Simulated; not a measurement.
**Convergence of EuIn**

```
CELL_PARAMETERS angstrom
3.79456 0.00000 0.00000
0.00000 3.79456 0.00000
0.00000 0.00000 4.30074
ATOMIC_POSITIONS crystal
Eu 0.00000 0.00000 0.00000
In 0.50000 0.50000 0.50000
```

Atom numbers follow the list: Eu1, In2.

Conventional cell: a = 3.795 Å, b = 3.795 Å, c = 4.301 Å, α = 90.00°, β = 90.00°, γ = 90.00°. Eu (atom 1) is surrounded by 8 In at 3.44 Å and 4 Eu at 3.79 Å. In (atom 2) has 8 Eu at 3.44 Å and 4 In at 3.79 Å as nearest neighbours.

Structure from Materials Project entry mp-1058490 (possibly hypothetical), not relaxed further.

Where the f shell is localised, expect the real compound to differ from this run without U.

The magnetic state is the one reached from the start moments; no search over orders was made, so it needn't be the ground state.

Spin–orbit coupling is left out, though it moves levels of the heavy atoms by tenths of an eV or more.

Method: DFT, PBE, all-electron LAPW, scalar-relativistic.

Sampling and basis: a Γ-centred 10×10×9 k mesh, Fermi–Dirac smearing of 0.05 eV, basis error target 0.5 meV/atom, spin-polarised from start moments Eu1 7 μB. One setting is then changed at a time.

```json
{"filling": "Fermi–Dirac 0.05 eV (base)", "energy at zero smearing less the base's (meV/atom)": "0.0", "P (GPa)": "-0.23", "moment (μB)": "7.054", "cutoff chosen (eV)": "203"}
{"filling": "tetrahedron", "energy at zero smearing less the base's (meV/atom)": "0.3", "P (GPa)": "–", "moment (μB)": "7.049", "cutoff chosen (eV)": "203"}
{"filling": "cold 0.15 eV", "energy at zero smearing less the base's (meV/atom)": "?", "P (GPa)": "-0.38", "moment (μB)": "7.058", "cutoff chosen (eV)": "203"}
{"filling": "Gaussian 0.2 eV", "energy at zero smearing less the base's (meV/atom)": "?", "P (GPa)": "-0.25", "moment (μB)": "7.057", "cutoff chosen (eV)": "203"}
{"filling": "Gaussian 0.05 eV", "energy at zero smearing less the base's (meV/atom)": "-0.6", "P (GPa)": "-0.22", "moment (μB)": "7.048", "cutoff chosen (eV)": "203"}
{"filling": "Fermi–Dirac 0.01 eV", "energy at zero smearing less the base's (meV/atom)": "-0.6", "P (GPa)": "-0.22", "moment (μB)": "7.037", "cutoff chosen (eV)": "203"}
```

Q: What belongs in the row "Gaussian 0.2 eV", column "energy at zero smearing less the base's (meV/atom)"?

A: 1.1.

Q: Fill in "energy at zero smearing less the base's (meV/atom)" for the row "cold 0.15 eV".

A: 2.4.

Time and hardware: 6 timed runs behind this (inputs of 2 atoms) took 84 s to 2.3 min of wall time each (median 1.7 min), on one thread (processor not recorded). The program was a development build.
